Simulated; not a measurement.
An input:

Input:
```yaml
crystal:
  lattice:
    - [1.5264341328, 0.8812871575, 4.7718351585]
    - [-1.5264341328, 0.8812871575, 4.7718351585]
    - [0.0, -1.762574315, 4.7718351585]
  atoms:
    - { symbol: Ti, position: [0.2458157969, 0.2458157969, 0.2458157969] }
    - { symbol: Ti, position: [0.7541842031, 0.7541842031, 0.7541842031] }
    - { symbol: C, position: [0.5, 0.5, 0.5] }
kpoints:
  mp_grid: { grid: [16, 16, 16] }
  band_path:
    path:
      - [[0.0, 0.0, 0.0], [0.5, 0.5, 0.5], [0.8105942602, 0.1894057398, 0.5]]  # Γ-T-H_2
      - [[0.5, -0.1894057398, 0.1894057398], [0.5, 0.0, 0.0], [0.0, 0.0, 0.0], [0.3447028699, -0.3447028699, 0.0]]  # H_0-L-Γ-S_0
      - [[0.6552971301, 0.0, 0.3447028699], [0.5, 0.0, 0.5], [0.0, 0.0, 0.0]]  # S_2-F-Γ
    npoints: 16
basis: { xc_grid: 2 }
hamiltonian:
  xc: pbesol
  pseudopotentials: { kind: paw }
scf:
  n_extra_bands: 8
  convergence: { dr2_threshold: 0.0000000001 }
  occupations: { method: gaussian, width: 0.05 }
checkpoint: { write: metal.run }
output:
  forces: true
  stress: true
  eigenvalues: true
  cutoff_correction: 700 eV
  dos:
    e_range: [-15.0, 12.0]
    de: 0.05
    nscf_kmesh: { grid: [24, 24, 24] }
    projected: { site_lists: { cell: [C, Ti] } }
```

**Question.** How many symmetry operations and irreducible k-points will the run report?

**Answer.** 12 operations, 417 of 4096 k-points.

**Question.** With a cutoff of 420 eV, how many plane waves at Γ?

**Answer.** 735.

It took around 70 core-seconds (rough) on shared server cores.

Space group R-3m. The workflow started from a Materials Project entry (that database holds measured and hypothetical structures alike); the Crystallography Open Database copy checked does not list it. Its standing as an ambient phase is unchecked. The cell was relaxed with PBEsol under the symmetry of its start; of distortions, only those at the zone centre were tested. The run is not spin-polarised.

Potentials: the later of the program's two PAW sets.

The program is a plane-wave DFT code.
